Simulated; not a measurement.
## Mg2MnIn3S8: field gradients at two levels of theory

Cell: a Materials Project structure (computed, not necessarily an observed phase), taken as it stands.

Space group R-3m:H (No. 166); a = 7.6448, c = 18.4332 Å, γ = 120.00°.

| site | Wyckoff | site symmetry | x | y | z |
| --- | --- | --- | --- | --- | --- |
| Mg | 6c | 3m | 0.0000 | 0.0000 | 0.8762 |
| Mn | 3b | -3m | 0.0000 | 0.0000 | 0.5000 |
| In | 9e | .2/m | 0.6667 | 0.8333 | 0.3333 |
| S7 | 18h | .m | 0.6961 | 0.8480 | 0.5805 |
| S9 | 6c | 3m | 0.0000 | 0.0000 | 0.2574 |

One atom of each set is listed; the run and its k-mesh use a cell of 14 atoms with edges of 7.57, 7.57, 7.57 Å.

First run. The numbers come from a DFT calculation (PBE, plane waves and PAW, scalar-relativistic, collinear spin, 420 eV cutoff, Γ-centred 6×6×6 k-points, Fermi–Dirac smearing 0.05 eV). Start moments as typed (μB): 4 on each Mn, none on the rest.

```csv
site,V_zz (10²¹ V/m²),η,m (μB)
Mg,0.16,0.00,0.01
Mn,0.26,0.00,3.65
In,-1.90,0.97,0.01
S7,1.90,0.18,-0.02
S9,-0.89,0.00,0.03
```

Second run. The same atoms and settings, except that the functional is r2SCAN and the cutoff is 500 eV.

**Question.** What does the second run give?

**Answer.** 

| site | V_zz | η | change of V_zz | m (μB) |
| --- | --- | --- | --- | --- |
| Mg | 0.16 | 0.00 | 0.00 | 0.01 |
| Mn | 0.18 | 0.00 | -0.08 | 3.88 |
| In | 1.97 | 0.93 | – | 0.01 |
| S7 | 2.11 | 0.29 | +0.21 | -0.04 |
| S9 | -1.02 | 0.00 | -0.13 | 0.02 |

The largest change of V_zz along a kept axis is on S7, from 1.90 to 2.11. On In the largest principal value lies along another axis in the second run, so the two V_zz can't be compared directly. The absolute magnetisation of the cell goes from 4.4 to 4.7 μB.

The run finds no gap above 0.1 eV (a metal, or nearly one), so the gradients can move by 10 % or more with the k-mesh. Without spin–orbit coupling (the program notes it for In) the gradients can shift by some per cent, and by up to a factor of two, as the program warns. Semilocal functionals can leave a metal where correlation in the d or f shell opens a gap in the real compound, and that would change the values at and beside Mn. All moments are parallel here, as the start or the cell imposes; many such compounds order antiparallel, where fields and spin densities carried over to other atoms largely cancel. The magnetic order is the one that the run reached from its start moments, not necessarily the measured one.
For the second run: The program didn't check the stability of this electronic state in full, so a lower one may lie near.

Of two timed runs behind this (inputs of 14 atoms), the shorter took 4 min of wall time and the longer 7.8 min, on one thread of Arm Neoverse V2. Launch command: `dft run input.yaml --threads 1 --pin off --max-ram 3072MiB --backend cpu --events-out ev --progress --plain --runs-dir out`. The hosts were shared, so the times are rough. The program was a development build.
